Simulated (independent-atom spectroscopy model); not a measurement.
**X-ray reflectivity of V / Al₂O₃ / Cr / B₄C / Si**

Calculated: specular X-ray reflectivity by Parratt recursion with Névot-Croce roughness and Henke factors; no beam divergence or background; θ is the grazing angle of incidence, not 2θ. Photon energy 17479.3 eV; layers from the top.

```
layer  density (g/cm³)  thickness (nm)  roughness of its top (nm)
    V             5.76            27.1                        0.5
Al₂O₃             3.78            14.2                       0.62
   Cr             6.15            1.99                       0.66
  B₄C             2.23            16.2                       0.65
   Si             2.33       substrate                       0.67
```

(θ (°), log₁₀ R): (0.060, -0.01), (0.070, -0.01), (0.080, -0.01), (0.090, -0.01), (0.100, -0.02), (0.110, -0.02), (0.120, -0.03), (0.130, -0.03), (0.140, -0.05), (0.150, -0.12), (0.160, -0.29), (0.170, -1.54), (0.180, -0.77), (0.190, -0.83), (0.200, -1.67), (0.210, -1.49), (0.220, -1.43), (0.230, -2.16), (0.240, -1.70), (0.250, -1.41), (0.260, -1.66), (0.270, -2.92), (0.280, -2.23), (0.290, -1.76), (0.300, -1.84), (0.310, -2.49), (0.320, -2.95), (0.330, -2.23), (0.340, -2.27), (0.350, -3.08), (0.360, -2.99), (0.370, -2.29), (0.380, -2.23), (0.390, -2.58), (0.400, -4.11), (0.410, -2.99), (0.420, -2.54), (0.430, -2.62), (0.440, -3.24), (0.450, -3.80), (0.460, -2.94), (0.470, -2.86), (0.480, -3.32), (0.490, -5.03), (0.500, -3.21), (0.510, -2.90), (0.520, -2.99), (0.530, -3.54), (0.540, -5.16), (0.550, -3.47)

The reflectivity stays below one half from 0.17° on. Away from its ends the grid shows 10 minima deeper than 0.02 in log₁₀ R, and log₁₀ R is -3.5 at 0.55°. Above the critical angle this step would barely resolve the fastest fringes.
